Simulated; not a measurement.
A starting guess for ZrS₂:

```xyz
6
Lattice="5.0646 0.0000 0.0000 0.0000 6.1813 0.0000 0.0000 0.0000 3.8588" Properties=species:S:1:pos:R:3 pbc="T T T"
Zr     0.0000     0.0000     0.0000
Zr     2.5323     3.0907     1.9294
S      1.0150     2.3409     0.0000
S      3.5473     0.7498     1.9294
S      1.5174     5.4315     1.9294
S      4.0497     3.8405     0.0000
```

**Question.** What pressure and largest force component does the unnamed program at the PBE level (PAW) find here?

**Answer.** 6.0 GPa and 1.17 eV/Å.

**Question.** Cell and atoms are relaxed under the start's symmetry. What changes?

**Answer.** The volume grows by 13.9 % and the energy changes by -237 meV/atom; space group Pnnm. Structure at the end of this first relaxation, on a coarse k-mesh:
```xyz
6
Lattice="5.8535 0.0000 0.0000 0.0000 6.3275 0.0000 0.0000 0.0000 3.7164" Properties=species:S:1:pos:R:3 pbc="T T T"
Zr     0.0000     0.0000     0.0000
Zr     2.9268     3.1638     1.8582
S      1.5497     2.1165     0.0000
S      4.4765     1.0473     1.8582
S      1.3771     5.2802     1.8582
S      4.3038     4.2111     0.0000
```

A made-up cell: these elements were put on the sites of a structure type; neither database checked (COD, Materials Project) lists it. Whether it is the stable phase at ambient conditions was not checked. The cell was relaxed with PBE under the symmetry of its start; its stability against distortions is not shown here. The run is not spin-polarised.

Potentials: the later of the program's two PAW sets.
